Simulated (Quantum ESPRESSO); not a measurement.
```xyz
36
Lattice="8.1531 0.0000 0.0000 0.0000 8.1531 0.0000 0.0000 0.0000 8.1531" Properties=species:S:1:pos:R:3 pbc="T T T"
Ba     0.0000     4.0766     4.0766
Ba     4.0766     4.0766     0.0000
Ba     4.0766     0.0000     4.0766
Ba     0.0000     0.0000     0.0000
N      2.8073     2.8073     2.8073
N      5.3459     5.3459     5.3459
N      1.2693     5.3459     6.8839
N      6.8839     2.8073     1.2693
N      6.8839     1.2693     5.3459
N      1.2693     6.8839     2.8073
N      5.3459     6.8839     1.2693
N      2.8073     1.2693     6.8839
O      6.3482     2.3143     0.2396
O      1.8049     5.8389     7.9135
O      5.8815     5.8389     4.3162
O      2.2716     2.3143     3.8369
O      2.2716     1.7623     7.9135
O      5.8815     6.3908     0.2396
O      1.8049     6.3908     3.8369
O      6.3482     1.7623     4.3162
O      0.2396     6.3482     2.3143
O      7.9135     1.8049     5.8389
O      4.3162     5.8815     5.8389
O      3.8369     2.2716     2.3143
O      7.9135     2.2716     1.7623
O      0.2396     5.8815     6.3908
O      3.8369     1.8049     6.3908
O      4.3162     6.3482     1.7623
O      2.3143     0.2396     6.3482
O      5.8389     7.9135     1.8049
O      5.8389     4.3162     5.8815
O      2.3143     3.8369     2.2716
O      1.7623     7.9135     2.2716
O      6.3908     0.2396     5.8815
O      6.3908     3.8369     1.8049
O      1.7623     4.3162     6.3482
```
The geometry is a computed Materials Project entry, not a measured one. It is Ba(NO3)2 in Pa-3; whether this form has been observed was not checked. Stability against distortions was not tested.

A lattice sum over point charges, one formal value an element (Ba +2, N +5, O -2), with no Sternheimer factor, costs far less than a self-consistent run. Taken along the main axis of each site's self-consistent tensor, it gives:

| site | V along that axis, point charges (a.u.) |
|---|---|
| Ba (atoms 1, 2, 3, 4) | -0.012 |
| N (atoms 5, 6, 7, 8, 9, 10, …) | 0.415 |
| O (atoms 13, 14, 15, 16, 17, 18, …) | 0.663 |

How do the values of PBE PAW (JTH datasets; density from pw.x of a modified build of Quantum ESPRESSO, gradients reconstructed from it by a script) compare?


```json
[
 {"site": "Ba", "Vzz, PAW (a.u.)": "-0.109", "PAW over point charges": "9.0"},
 {"site": "N", "Vzz, PAW (a.u.)": "-0.036", "PAW over point charges": "-0.1"},
 {"site": "O", "Vzz, PAW (a.u.)": "2.166", "PAW over point charges": "3.3"}
]
```
Along that axis the sign differs on N.  Cores are frozen. Against all-electron runs on small test molecules, this scheme's |Vzz| missed by under 1 % on N, −2 to +6 % on O. Ba had no test against all-electron runs. Spin–orbit coupling is left out, a limit on Ba.
